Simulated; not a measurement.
Relaxed hypothetical SnO$_{2}$ (space group P4_2/nmc):

```xyz
6
Lattice="3.5578 0.0000 0.0000 0.0000 3.5578 0.0000 0.0000 0.0000 5.4027" Properties=species:S:1:pos:R:3 pbc="T T T"
Sn     0.0000     0.0000     0.0000
Sn     1.7789     1.7789     2.7013
O      0.0000     1.7789     0.9834
O      0.0000     1.7789     3.6847
O      1.7789     0.0000     1.7180
O      1.7789     0.0000     4.4193
```

A phonon eigenvector at Γ is frozen into this cell: atom i moves by Q times the vector below, so Q is the largest atomic displacement, in Å. The cell is held.

```csv
atom,x,y,z
O3,0.000,0.000,-1.000
O4,0.000,0.000,-1.000
O5,0.000,0.000,1.000
O6,0.000,0.000,1.000
```

Atoms not listed stay in place.

The numbers are results of PBEsol (plane waves to 420 eV, PAW, scalar-relativistic), not measurements. k mesh 9×9×6 (Γ-centred), Fermi-Dirac smearing 0.05 eV. E stands for the smeared free energy. SnO2 was placed on the given prototype; in this space group it isn't among the measured cells at hand, so it is a hypothetical phase, unless it forms under other conditions; the measured ambient cells at hand have space group No. 136. SnO2 was relaxed with its symmetry unable to fall. ΔE is measured from the undisplaced structure.

The scan covers Q from -0.100 to 0.100 Å in 13 points.

**Question.** Is the energy the same for displacements of ±0.100 Å, and if not, which side lies higher?

**Answer.** Not even: the positive side lies higher at ±0.100 Å.

**Question.** What is the energy change at Q = 0.100 Å?

**Answer.** 166.2 meV/cell.

**Question.** What harmonic wavenumber does the curvature at Q = 0 give?

**Answer.** 365 cm⁻¹.

(For displaced atoms, the force is minus the slope of the energy, and its curvature is a force constant, which sets phonon frequencies.)
